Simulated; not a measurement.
BaCaI4 (Cmmm) from a database of computed structures, relaxed with r2SCAN, was run under altered settings. All numbers are computed, without spin polarisation but where a row says otherwise.

```yaml
crystal:
  lattice:
    - [5.49797, -5.51024, 0.06008]
    - [5.49797, 5.51024, 0.06008]
    - [-0.05658, 0.00000, 4.91121]
  atoms:
    - { symbol: Ba, position: [0.99718, 0.99718, 0.48410] }
    - { symbol: Ca, position: [0.49717, 0.49717, 0.98410] }
    - { symbol: I, position: [0.21239, 0.78160, 0.98410] }
    - { symbol: I, position: [0.78160, 0.21239, 0.98410] }
    - { symbol: I, position: [0.31203, 0.31203, 0.48388] }
    - { symbol: I, position: [0.68226, 0.68226, 0.48431] }
```

The base run's other keys:
```yaml
kpoints:
  mp_grid: { grid: [2, 2, 2] }
hamiltonian:
  xc: hse06
scf:
  occupations: { method: fixed }
  n_extra_bands: 5
```

It takes 15 iterations with 5797 plane waves at 420 eV and 6 k points, and leaves a mean stress of +0.17 GPa. The gap over this mesh is 4.272 eV. It ran on 4 threads of Intel(R) Xeon(R) 6975P-C (Granite Rapids) (shared host).

Outcomes, with energy and stress as changes against the base:
```tsv
setting	outcome	ΔF (meV/atom)	Δ mean stress (GPa)	gap on the mesh (eV)	iterations	wall time
PBE hybrid, exx coeff 0.4, omega 0.2078 1/Å	converged	–	-0.1	4.884	20	33 s
scf.exx.q_mesh: [3, 3, 3]	refused	–	–	–	–	0.53 s
basis.ecutwfc: 900	converged	-1.1	0.0	4.272	15	71 s
```
A dash marks a value that wasn't obtained or can't be compared. Stress is positive in compression. The base took 28 s. The base's mesh is coarse for a hybrid, so its own values aren't converged.

- PBE hybrid, exx coeff 0.4, omega 0.2078 1/Å. That is 40 % exact exchange, screened with ω = 0.2078 1/Å, against HSE06's 25 % screened at 0.208 1/Å. The mean stress moves by -0.1 GPa and the gap on the mesh by +0.612 eV (to 4.884). Totals of different functionals aren't comparable. The program warns that on this mesh the truncation of the exchange isn't bounded, so part of the change can be an error of the mesh.
- scf.exx.q_mesh: [3, 3, 3]. The program doesn't start. Error: invalid value for `scf.exx.q_mesh`: must divide elementwise kpoints.mp_grid.grid
- basis.ecutwfc: 900. 18205 plane waves in place of 5797. The free energy moves by -1.1 meV an atom, the mean stress by 0.0 GPa and the gap on the mesh by 0.000 eV (to 4.272). The base cutoff was converged to that degree.

Spin-orbit coupling is left out, which matters wherever the heavy atoms make up the band edges.

The program warns that its thresholds are loose for a hybrid's stress.

The meshes of the hybrids are coarse, so their gaps aren't converged to the digits shown.
